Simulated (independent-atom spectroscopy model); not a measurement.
# Data sheet for La₂TiZnO₆ from an independent-atom model

Density 6.36 g/cm³ (from a DFT-relaxed cell); formula mass 487 g/mol; mass fractions La 57.0 %, Ti 9.8 %, Zn 13.4 %, O 19.7 %.

**Photoelectron survey.** Peak areas are calculated for a homogeneous solid (computed cross sections, dipole angular factors, TPP-2M paths, tabulated binding energies of the elements, no chemical shifts). The TPP-2M gap parameter is set to 0, which shortens the paths if the solid is an insulator. At this photon energy non-dipole terms are ignored and TPP-2M is extrapolated. Listed are full shells bound by more than 14 eV, with kinetic energy above 150 eV and area above 1 % of the strongest (a doublet is listed only if both partners pass the cuts on binding and kinetic energy, and then whole if its stronger partner passes 1 %); Auger lines and the 2s levels of N, O and F are left out, and shallow levels are bands in real solids.

Conditions: photon energy 2984.3 eV, 45° between source and analyser.

```csv
binding energy (eV),assignment,relative intensity
16.8,La 5p3/2,3.8
19.3,La 5p1/2,2.1
32.6,Ti 3p,1.9
34.3,La 5s,2.1
58.7,Ti 3s,1.7
88.6,Zn 3p3/2,5.2
91.4,Zn 3p1/2,2.8
102.5,La 4d5/2,20.4
105.3,La 4d3/2,14.4
139.8,Zn 3s,4.0
196.0,La 4p3/2,23.4
205.8,La 4p1/2,12.3
274.7,La 4s,10.3
453.8,Ti 2p3/2,9.8
460.2,Ti 2p1/2,5.1
532.0,O 1s,32.7
560.9,Ti 2s,10.4
836.0,La 3d5/2,100.0
853.0,La 3d3/2,69.9
1021.8,Zn 2p3/2,33.7
1044.9,Zn 2p1/2,17.7
1128.0,La 3p3/2,81.3
1196.2,Zn 2s,18.1
1209.0,La 3p1/2,40.7
1362.0,La 3s,26.9
```

**Photon attenuation.** Calculated by the mixture rule from the Elam, Ravel and Sieber tables (narrow beam).

```
hν (keV)  μ/ρ (cm²/g)  half-value layer (mm)  photo (%)  coherent (%)  incoherent (%)
    3.73        410.4                0.00266       98.9           1.1             0.0
   8.048        227.7                0.00479       98.9           1.1             0.0
    8.51        196.7                0.00554       98.8           1.2             0.0
      10        155.6                0.00701       98.6           1.3             0.1
      15        53.18                 0.0205       97.3           2.5             0.2
    32.5        6.595                  0.165       90.9           7.3             1.8
   59.54        5.572                  0.196       94.4           3.4             2.2
   122.1       0.8798                   1.24       80.6           6.2            13.2
   140.5       0.6315                   1.73       75.4           6.7            17.9
   661.7      0.07718                   14.1        9.8           2.9            87.3
```

**X-ray fluorescence.** Simulated primary fluorescence of a thick homogeneous sample (Sherman equation, xraylib cascade cross sections); no secondary enhancement or detector response. Only a fixed set of main lines is modelled (Kα, Kβ; from Sc Lℓ, Lη, Lα, Lβ1-4,6,15, Lγ1-3; from Gd Mα and Mβ, which are rough), and Siegbahn partners within 80 eV are merged at their weighted mean. Lines under 1 keV or 0.3 % are left out.

Conditions: 59.54 keV photons, incidence 30°, take-off 60° from the surface.

| energy (keV) | assignment | relative intensity | depth (μm) |
| --- | --- | --- | --- |
| 4.649 | La Lα1,2 | 0.78 | 5.6 |
| 5.042 | La Lβ1 | 0.39 | 5.3 |
| 8.631 | Zn Kα1,2 | 0.32 | 6.8 |
| 33.034 | La Kα2 | 53.7 | 85 |
| 33.442 | La Kα1 | 100.0 | 86 |
| 37.720 | La Kβ3 | 11.3 | 97 |
| 37.801 | La Kβ1 | 22.0 | 97 |
| 38.728 | La Kβ2 | 7.3 | 99 |

The depth is the 1/e sampling depth of each line in this geometry.

**Electron-excited X-ray lines.** Line intensities are computed for a thin foil, without absorption or detector efficiency. Only a fixed set of main lines is modelled (Kα, Kβ; from Sc Lℓ, Lη, Lα, Lβ1-4,6,15, Lγ1-3; from Gd Mα and Mβ, which are rough), and Siegbahn partners within 80 eV are merged at their weighted mean. Lines under 0.5 % are left out.

Conditions: 200 keV beam, spectrum up to 40 keV.

```
energy (keV)  assignment  relative intensity
       0.395       Ti Lℓ                 3.0
       0.401       Ti Lη                 1.1
       0.452    Ti Lα1,2                 7.4
       0.458      Ti Lβ1                 2.7
       0.525     O Kα1,2               100.0
       0.529    Ti Lβ3,4                 1.0
       0.884       Zn Lℓ                 1.8
       0.907       Zn Lη                0.64
       1.012    Zn Lα1,2                31.9
       1.035      Zn Lβ1                12.4
       1.107    Zn Lβ3,4                 1.7
       4.121       La Lℓ                 2.4
       4.509    Ti Kα1,2                33.6
       4.529       La Lη                0.74
       4.649    La Lα1,2                60.6
       4.932    Ti Kβ1,3                 4.4
       5.042      La Lβ1                26.9
       5.062      La Lβ4                 4.1
       5.143      La Lβ3                 6.3
       5.212      La Lβ6                0.54
       5.384   La Lβ2,15                 9.9
       5.792      La Lγ1                 4.5
       6.069    La Lγ2,3                 2.4
       8.631    Zn Kα1,2                29.9
       9.572    Zn Kβ1,3                 4.1
      33.034      La Kα2                 4.1
      33.442      La Kα1                 7.5
      37.720      La Kβ3                0.75
      37.801      La Kβ1                 1.5
```
